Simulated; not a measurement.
PbI$_{2}$:
```
CELL_PARAMETERS angstrom
      2.23270     1.28905    20.43358
     -2.23270     1.28905    20.43358
      0.00000    -2.57810    20.43358
ATOMIC_POSITIONS crystal
  Pb 0.44460 0.44460 0.44460
  Pb 0.55540 0.55540 0.55540
  Pb 0.00000 0.00000 0.00000
  I  0.36377 0.36377 0.36377
  I  0.63623 0.63623 0.63623
  I  0.14170 0.14170 0.14170
  I  0.85830 0.85830 0.85830
  I  0.25248 0.25248 0.25248
  I  0.74752 0.74752 0.74752
```

Relaxed with LDA. Special points in fractions of this cell's reciprocal vectors: Γ (0.000, 0.000, 0.000); T (0.500, 0.500, 0.500); H2 (0.831, 0.169, 0.500); H0 (0.500, -0.169, 0.169); L (0.500, 0.000, 0.000); S0 (0.335, -0.335, 0.000); S2 (0.665, 0.000, 0.335); F (0.500, 0.000, 0.500).

Q: List the band energies nearest the valence-band maximum at these points for plane-wave PAW LDA.

A: In eV from the valence-band maximum; about four levels below and three above (degenerate sets whole), none deeper than 8.9 eV; points with the same levels are listed once.

```csv
k,below,above
Γ,-0.95 -0.95 -0.94 -0.94 -0.19 -0.17,1.99 2.00 2.22
T,-0.90 -0.90 -0.62 -0.59 0.00,1.92 2.14 2.16
H2,-1.15 -1.15 -0.69 -0.59 -0.33,3.03 3.07 3.39
L,-1.06 -0.91 -0.77 -0.74,2.53 2.64 2.98
S0,-1.12 -0.69 -0.59 -0.33,3.04 3.06 3.40
F,-1.09 -0.97 -0.95 -0.58,2.51 2.80 2.91
```

Space group R-3m. The workflow started from a Materials Project entry (that database holds measured and hypothetical structures alike); the Crystallography Open Database files this formula in space group No. 166, but the cells were not matched. It is not the phase usual at ambient conditions (space group No. 164). The LDA relaxation kept the symmetry of its start; its stability against distortions is not shown here. A crystal of weakly bound layers computed without a dispersion correction: the cell and the soft elastic constants depend strongly on that. Scalar-relativistic: spin–orbit coupling is off unless named, which matters more the heavier the elements.

Potentials: the later of the program's two PAW sets.
